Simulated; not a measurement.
LaWN$_{3}$:
Space group P4mm (No. 99); a = b = 3.933 Å, c = 4.138 Å, α = β = γ = 90.00°

```csv
atom,site,symmetry,x,y,z
La,1b,4mm,0.5000,0.5000,0.3070
W,1a,4mm,0.0000,0.0000,0.7844
N,2c,2mm.,0.0000,0.5000,0.7092
N,1a,4mm,0.0000,0.0000,0.2265
```

This is the PBEsol-relaxed structure.

Problem. All from PBEsol (plane waves, PAW), unless another level is named. Estimate the electronic character.

Solution. metallic (no gap).

Problem. What about the formation energy from the elements (no fitted shifts)?

Solution. -1.11 eV/atom.

Problem. What about the gap with spin–orbit coupling?

Solution. none (metallic).

The first step of the workflow began from a Materials Project structure, measured or hypothetical; the Crystallography Open Database copy checked does not list it. Whether it is the stable phase at ambient conditions was not checked. The cell was relaxed with PBEsol under the symmetry of its start; whether a distortion lowers the energy is not shown. No spin polarisation was allowed. The references are the lowest solids computed at this level, not always the standard phases (solids in place of the gases). Scalar-relativistic: spin–orbit coupling is off unless named, which matters more the heavier the elements.

Potentials: the later of the program's two PAW sets.
